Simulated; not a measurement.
Values for one crystal, relaxed and computed with PBE (plane waves, PAW); other levels are named.

| Quantity | Result |
|---|---|
| Volume per atom | 14.28 Å³ |
| Electronic character | metallic (no gap) |
| Pressure derivative B′ | 5.1 |
| Density of states at the Fermi level | 0.46 states/eV per atom (mean over ±0.08 eV) |
| Gap with spin–orbit coupling | none (metallic) |
| Bulk modulus (Birch–Murnaghan fit) | 217 GPa |
| Formation energy from the elements (no fitted shifts) | -0.36 eV/atom |

### Question
Pick the material that matches.
(A) GaIr, nearly CsCl type
(B) HfIr3, I4/mmm (Ir on 2b, Ir on 4d, Hf on 2a)
(C) NbIr, rock salt
(D) AlIr, rock salt

### Answer
A, GaIr, nearly CsCl type

Space group P4/mmm (nearly CsCl type). The cell is a constructed one: a structure type filled with these elements; the Crystallography Open Database files this formula in space group No. 221, but the cells were not matched. Its standing as an ambient phase is unchecked. The cell lies within 0.15 Å of space group Pm-3m (CsCl type), but it is clearly tetragonal (a = 3.02 Å, c = 3.14 Å), and the stretch along c persists when the cell is relaxed at other volumes. The cell was relaxed with PBE under the symmetry of its start; its stability against distortions is not shown here. The run is not spin-polarised. The references are the lowest solids computed at this level, not always the standard phases. Scalar-relativistic: spin–orbit coupling is off unless named, which matters more the heavier the elements.

Potentials: the earlier of the program's two PAW sets.
